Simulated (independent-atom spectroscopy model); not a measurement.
Calculated for a thin film: kinematic factor at the mean atomic weight, Rutherford cross section in the laboratory frame with L'Ecuyer screening, area = atoms × cross section. Energy loss, isotope splitting and nuclear resonances are left out, resolution is ideal, and atoms about as light as the ion give no peak. Conditions: 2 MeV ⁴He ions, scattering angle 170°.

Task: Every element of the compound shows at least one peak. Which elements are present, and in what ratio?

| energy (keV) | relative intensity |
| --- | --- |
| 1105 | 10.7 |
| 1557 | 55.2 |
| 1672 | 100.0 |

In this model the signal per atom, relative to the largest, is 0.107 for the peak at 1105, 0.552 for the peak at 1557, 1.00 for the peak at 1672.

Result: YAlCu. Assignments: 1105 Al, 1557 Cu, 1672 Y. Intensity over signal per atom gives Al 10.7/0.107 ≈ 100, Cu 55.2/0.552 ≈ 100, Y 100.0/1.00 ≈ 100, in the ratio 1 : 1 : 1.
